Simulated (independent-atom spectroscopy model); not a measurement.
**VIr₃: photoelectron survey**

Material: VIr₃, density 18.812 g/cm³ (from a cell in the Crystallography Open Database). Simulated without chemical shifts from Dirac-Slater cross sections, dipole angular factors and TPP-2M paths; analyser transmission is flat. The TPP-2M gap parameter is set to 0, which shortens the paths if the solid is an insulator. Listed are full shells bound by more than 14 eV, with kinetic energy above 150 eV and area above 1 % of the strongest (a doublet is listed only if both partners pass the cuts on binding and kinetic energy, and then whole if its stronger partner passes 1 %); Auger lines and the 2s levels of N, O and F are left out, and shallow levels are bands in real solids.

Input settings:

```yaml
task: "xps"
elements: ["V", "Ir"]
counts: [1, 3]
density: 18.812   # g/cm^3
photon_energy: 1486.7   # eV
source_analyser_angle: 60   # deg
valence_electrons: 32
tpp_gap_parameter: 0.0   # eV
```

Conditions: photon energy 1486.7 eV, 60° between source and analyser.

| binding energy (eV) | assignment | relative intensity |
| --- | --- | --- |
| 37.2 | V 3p | 3.5 |
| 48.0 | Ir 5p3/2 | 10.6 |
| 60.8 | Ir 4f7/2 | 79.8 |
| 63.0 | Ir 5p1/2 | 4.6 |
| 63.8 | Ir 4f5/2 | 62.7 |
| 66.3 | V 3s | 2.0 |
| 95.2 | Ir 5s | 4.7 |
| 296.3 | Ir 4d5/2 | 100.0 |
| 311.9 | Ir 4d3/2 | 67.8 |
| 495.8 | Ir 4p3/2 | 46.1 |
| 512.1 | V 2p3/2 | 16.6 |
| 519.8 | V 2p1/2 | 8.5 |
| 577.8 | Ir 4p1/2 | 16.5 |
| 626.7 | V 2s | 9.1 |
| 691.1 | Ir 4s | 13.7 |
